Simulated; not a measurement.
Input and command of a plane-wave DFT calculation:

```yaml
crystal:
  lattice:
    - [3.1408412637, 0.0, 0.0]
    - [-1.5704206319, 2.7200483236, 0.0]
    - [0.0, 0.0, 20.78153205]
  atoms:
    - { symbol: Ni, position: [0.0, 0.0, 0.0] }
    - { symbol: S, position: [0.6666666667, 0.3333333333, 0.0686514101] }
    - { symbol: Ni, position: [0.3333333333, 0.6666666667, 0.1440702441] }
    - { symbol: S, position: [0.6666666667, 0.3333333333, 0.2155052105] }
    - { symbol: Ni, position: [0.0, 0.0, 0.287815706] }
    - { symbol: S, position: [0.6666666667, 0.3333333333, 0.362450761] }
    - { symbol: Ni, position: [0.3333333333, 0.6666666667, 0.4299501858] }
    - { symbol: S, position: [0.0, 0.0, 0.5] }
    - { symbol: Ni, position: [0.6666666667, 0.3333333333, 0.5700498142] }
    - { symbol: S, position: [0.3333333333, 0.6666666667, 0.637549239] }
    - { symbol: Ni, position: [0.0, 0.0, 0.712184294] }
    - { symbol: S, position: [0.3333333333, 0.6666666667, 0.7844947895] }
    - { symbol: Ni, position: [0.6666666667, 0.3333333333, 0.8559297559] }
    - { symbol: S, position: [0.3333333333, 0.6666666667, 0.9313485899] }
basis:
  ecutwfc: 420
kpoints:
  mp_grid: { grid: [21, 21, 6] }
hamiltonian:
  xc: pbesol
scf:
  occupations: { method: gaussian, width: 0.1 }
output:
  forces: true
  stress: true
  eigenvalues: true
```

```bash
dft run input.yaml --threads 2 --pin off --max-ram 4096MiB --backend cpu --events-out ev --progress --plain --runs-dir out
```

Processor: AMD EPYC 7R43 64-Core Processor (Zen 3), 2 threads, on a host shared with other jobs.

**Question.** Estimate time, memory and problem size.

**Answer.** About 110 s on 2 threads of AMD EPYC 7R43 64-Core Processor (Zen 3), on a shared host, peak memory 2.9 GiB. It solves 101 bands at 266 k points (the mesh reduced by the symmetry that the task leaves, which can be less than the crystal's) with about 3453 plane waves, in 10 SCF iterations.
